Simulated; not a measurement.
## Polymorphs of SiO₂

7 relaxations of SiO2 ended in 3 distinct structures. Computed with PBE (plane waves to 420 eV, PAW, scalar-relativistic).

| # | space group | Pearson | type | E − E(lowest) (eV/atom) | V (Å³/atom) | gap (eV, no SOC) | coordination | runs ending here |
|---|---|---|---|---|---|---|---|---|
| 1 | P4₁2₁2 | tP12 | – | 0.000 | 15.30 | 5.51 | – | 1 |
| 2 | P3₂21 | hP9 | – | 0.007 | 13.37 | 5.68 | – | 2 |
| 3 | P4₂/mnm | tP6 | rutile type | 0.195 | 8.05 | 5.04 | Si 6 (octahedral), O 3 (trigonal planar) | 4 |

Coordination numbers (neighbours up to the widest gap in distance over summed covalent radii, below 1.35; n+m marks a second, longer set). P4₁2₁2, tP12 is the lowest among the structures calculated here.

```cif
data_O8Si4
_chemical_formula_sum 'Si4 O8'
_space_group_name_H-M_alt 'P41212'
_space_group_IT_number 92
_space_group_name_Hall 'P 4abw 2nw'
_cell_length_a 5.08450
_cell_length_b 5.08450
_cell_length_c 7.10033
_cell_angle_alpha 90.000
_cell_angle_beta 90.000
_cell_angle_gamma 90.000
loop_
_atom_site_label
_atom_site_type_symbol
_atom_site_symmetry_multiplicity
_atom_site_Wyckoff_symbol
_atom_site_fract_x
_atom_site_fract_y
_atom_site_fract_z
_atom_site_occupancy
Si1 Si 4 a 0.29379 0.29379 0.00000 1
O1 O 8 b 0.24121 0.09332 0.17417 1
```

 2 generated cells of layers, chains or molecules, poorly bound without dispersion, are left out. Each run could gain symmetry but not lose that of its start, so entries can be saddle points. From databases, or of a type measured for this composition: P3₂21, hP9; P4₂/mnm, tP6, rutile type; P4₁2₁2, tP12 is α-cristobalite, also a known phase. P3₂21, hP9 is α-quartz, the stable form at ambient conditions; PBE puts it 0.007 eV/atom above α-cristobalite, the wrong order. Static energies at zero pressure. No spin polarisation in the result. Gaps of cells over 8 atoms come from the SCF mesh and high-symmetry points alone.
